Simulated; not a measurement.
# Field gradients of GaAsO4 from run to run

Cell of run 1: a refined structure from the COD, taken as it stands.

Space group P3_121 (No. 152); a = 5.0510, c = 11.4210 Å, γ = 120.00°.

```csv
site,Wyckoff,site symmetry,x,y,z
Ga,3a,.2.,0.4548,0.0000,0.3333
As,3b,.2.,0.4549,0.0000,0.8333
O7,6c,1,0.4000,0.3090,0.3853
O13,6c,1,0.4040,0.2890,0.8736
```

One atom of each set is listed.

Relaxed positions (PBE, cell held):

Ga (0.4496, 0.0000, 0.3333)
As (0.4489, 0.0000, 0.8333)
O7 (0.3945, 0.3184, 0.3814)
O13 (0.3948, 0.2961, 0.8705)

All runs are DFT with the program (plane waves and PAW, scalar-relativistic unless spin–orbit coupling is named, Γ-centred meshes, Fermi–Dirac smearing where given) in this cell.

Run 1: PBE, atoms as given; 420 eV, 5×5×2 k-points, smearing 0.02 eV.
Run 2: PBE, atoms relaxed; 420 eV, 5×5×2 k-points, smearing 0.02 eV.
Run 3: r2SCAN, at the relaxed atoms; 500 eV, 5×5×2 k-points, smearing 0.02 eV.

```csv
run,Ga V_zz (η),As V_zz (η),O7 V_zz (η),O13 V_zz (η)
1,2.19 (0.61),1.08 (0.86),13.76 (0.44),13.83 (0.40)
2,?,?,?,?
3,-1.65 (0.90),-0.76 (0.71),14.16 (0.54),14.26 (0.46)
```

V_zz in 10²¹ V/m².

(1) Estimate the row of run 2.

## Answers

(1) Ga: -1.62 (0.95); As: -0.62 (0.90); O7: 13.99 (0.55); O13: 14.12 (0.48). It lies nearest to run 3, from whose tensors on these sites it differs by 0.28 at most (largest principal value of the difference, on O7). Taken one at a time, the positions of the atoms (as given or relaxed) move the tensors on these sites by up to 1.43 (largest principal value of the change, on O7), the functional (r2SCAN with its higher cutoff) by 0.28 (O7). On some sites the largest principal value moves to another axis from run to run, and the sign of V_zz can flip with it.

In runs 1, 3 the atoms aren't at the calculated equilibrium (largest force 0.94, 0.55 eV/Å). 

Cost: 3 timed runs behind this (inputs of 18 atoms) took 61 s to 3.5 min of wall time each, on one thread of Arm Neoverse N1. Launch command: `dft run input.yaml --threads 1 --pin off --max-ram 2560MiB --backend cpu --events-out ev --progress --plain --runs-dir out`. The hosts were shared, so the times are rough. The program was a development build.
